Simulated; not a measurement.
LiTaO3:
```
LiTaO3
1.0
    2.56994     1.48375     4.59038
   -2.56994     1.48375     4.59038
    0.00000    -2.96751     4.59038
Li Ta O
2 2 6
Direct
  0.70523   0.70523   0.70523
  0.20523   0.20523   0.20523
  0.98836   0.98836   0.98836
  0.48836   0.48836   0.48836
  0.62304   0.87046   0.26262
  0.87046   0.26262   0.62304
  0.26262   0.62304   0.87046
  0.76262   0.37046   0.12304
  0.37046   0.12304   0.76262
  0.12304   0.76262   0.37046
```

Relaxed with PBEsol.

**Question.** Give charges and volumes of the independent atoms from Bader basins, DFT-PBEsol with PAW potentials.

**Answer.** 

| atom | Bader charge (e) | Bader volume (Å³) |
|---|---|---|
| Li1 | +0.90 | 3.1 |
| Ta3 | +2.90 | 9.3 |
| O5 | -1.26 | 13.3 |

Space group R3c. Symmetry was held in the PBEsol relaxation. No spin polarisation was allowed. Spin–orbit coupling is left out wherever it is not named.

Potentials: the later of the program's two PAW sets.
